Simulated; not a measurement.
Clean, relaxed (100) surface of Cu, space group Fm-3m (No. 225) (top face towards +c; atoms held fixed, by place in the list: 1, 2):

```
CELL_PARAMETERS angstrom
2.51968 0.00000 0.00000
0.00000 2.51968 0.00000
0.00000 0.00000 24.12674
ATOMIC_POSITIONS crystal
Cu 0.50000 0.50000 0.35231
Cu 0.00000 0.00000 0.42615
Cu 0.50000 0.50000 0.50004
Cu 0.00000 0.00000 0.57409
Cu 0.50000 0.50000 0.64555
```

Method: DFT PBEsol, scalar-relativistic, plane waves, PAW. Settings: cutoff 420 eV, Γ-centred mesh 11×11×1 on the computed 5-atom cell, Gaussian smearing of 0.10 eV; no spin polarisation. The cell repeats along c with a dipole correction in the vacuum.

F (atom) is put at the top (Cu) at (0.50, 0.50) site, one adsorbate per 6.3 Å², and relaxed. E_ads counts from the clean slab and the free adsorbate (spin-polarised where it has unpaired electrons); negative means bound. Heights count from the highest slab atom after relaxation. Bonded neighbours lie within 1.25 times the sum of covalent radii (1.35 for H) and, on that scale, within 12 % of the closest. With the adsorbate the cell is lengthened along c to keep the vacuum.

(1) How strongly does it bind, and where does its anchoring atom end?

(2) How high does its anchoring atom sit over the highest slab atom, and what is the shortest contact with the surface?

(3) The clean face has a work function of 4.63 eV. How does the adsorbate change it?

Each end is the local minimum or symmetric point that its start leads to. The slab is only 7.1 Å thick, so the energies aren't converged with thickness.

For at least one of the starts the bottom face's work function also shifts by over 0.1 eV: the slab is too thin to screen the adsorbate, so the work functions aren't converged with thickness.

Spin polarisation was left out, and a magnetic state may lie lower.

## Answers

(1) -2.86 eV; at (0.50, 0.50), 1 bonded neighbour (Cu).

(2) 1.74 Å; F–Cu 1.74 Å.

(3) By +5.43 eV.

Wall times, where recorded: PBEsol cell relaxation, 2.3 s on 4 threads; PBEsol relaxation (4 runs, 5 to 6 atoms), 59 s to 2.1 min each on one thread; PBEsol single point, 2.4 min on 4 threads. They ran on various AMD EPYC and Intel Xeon processors (where recorded). Each time covers all that its run computed. Some hosts were shared, and the program was a development build.
